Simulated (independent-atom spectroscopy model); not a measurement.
**X-ray reflectivity of TiN / Ti / IrO₂ / SiC**

Calculated: specular X-ray reflectivity by Parratt recursion with Névot-Croce roughness and Henke factors; no beam divergence or background; θ is the grazing angle of incidence, not 2θ. Photon energy 6930.3 eV; layers from the top.

```
layer  density (g/cm³)  thickness (nm)  roughness of its top (nm)
  TiN             4.88            2.02                       0.12
   Ti             4.31            40.1                       0.41
 IrO₂            11.09            9.25                       0.78
  SiC             3.21       substrate                       0.34
```

| θ (°) | log₁₀ R |
| --- | --- |
| 0.07 | -0.02 |
| 0.09 | -0.02 |
| 0.11 | -0.03 |
| 0.13 | -0.03 |
| 0.15 | -0.04 |
| 0.17 | -0.05 |
| 0.19 | -0.06 |
| 0.21 | -0.07 |
| 0.23 | -0.08 |
| 0.25 | -0.09 |
| 0.27 | -0.11 |
| 0.29 | -0.14 |
| 0.31 | -0.19 |
| 0.33 | -0.32 |
| 0.35 | -0.58 |
| 0.37 | -0.60 |
| 0.39 | -1.17 |
| 0.41 | -1.03 |
| 0.43 | -0.70 |
| 0.45 | -1.09 |
| 0.47 | -2.01 |
| 0.49 | -0.90 |
| 0.51 | -0.84 |
| 0.53 | -1.30 |
| 0.55 | -1.95 |
| 0.57 | -1.18 |
| 0.59 | -1.10 |
| 0.61 | -1.47 |
| 0.63 | -2.94 |
| 0.65 | -1.91 |
| 0.67 | -1.62 |
| 0.69 | -1.82 |
| 0.71 | -2.39 |
| 0.73 | -2.48 |
| 0.75 | -2.34 |
| 0.77 | -2.60 |
| 0.79 | -2.53 |
| 0.81 | -2.12 |
| 0.83 | -2.05 |
| 0.85 | -2.40 |

The reflectivity stays below one half from 0.33° on. Away from its ends the grid shows 6 minima deeper than 0.02 in log₁₀ R, and log₁₀ R is -2.4 at 0.85°.
